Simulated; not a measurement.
The relaxed structure here is a generated cell of Zr: the first start was made by a random draw of sites in a space group, and the end was not matched to a known phase here, so it may be hypothetical. Known forms of Zr include space group No. 194.

One stationary structure of Zr. Space group Fddd (No. 70), AFLOW prototype A_oF8_70_a. The numbers are results of PBEsol (plane waves to 420 eV, PAW, scalar-relativistic), not measurements.

```xyz
2
Lattice="0.0000 2.7237 5.1686 1.5653 0.0000 5.1686 1.5653 2.7237 0.0000" Properties=species:S:1:pos:R:3 pbc="T T T"
Zr     2.3479     4.0855     7.7529
Zr     1.5653     2.7237     5.1686
```

```json
{
  "volume_per_atom": "22.04 Å³",
  "band_gap": "zero (metallic)",
  "Density of states at the Fermi level": "about 1.6 states/eV/atom (0.05 eV Fermi–Dirac broadening, 18×18×18 k-mesh)",
  "shortest_distances": "Zr–Zr 3.02 Å",
  "k-mesh": "18×18×18"
}
```

Band energies at high-symmetry points (eV from the Fermi level; labels of this space group; no spin-orbit coupling), from −5 eV up to 1.9 eV:

```
point                                energies
-----  --------------------------------------
Γ              -2.90 0.47 1.05 1.27 1.47 1.62
Y           -2.20 -2.20 -0.84 -0.84 0.03 0.03
T                     -3.00 -3.00 -1.07 -1.07
Z           -3.83 -3.83 -0.20 -0.20 1.22 1.22
Σ0     -1.88 -1.56 -1.00 -0.71 0.05 1.24 1.30
U0     -1.88 -1.56 -1.00 -0.71 0.05 1.24 1.30
C0          -1.70 -1.70 -0.93 -0.93 0.62 0.62
A0          -1.70 -1.70 -0.93 -0.93 0.62 0.62
```

No spin polarisation in the result.

The run could not lose the symmetry of its start: the end is stationary, and may be a saddle point rather than a minimum.

All atoms sit on sites fixed by symmetry, so only the cell could relax.
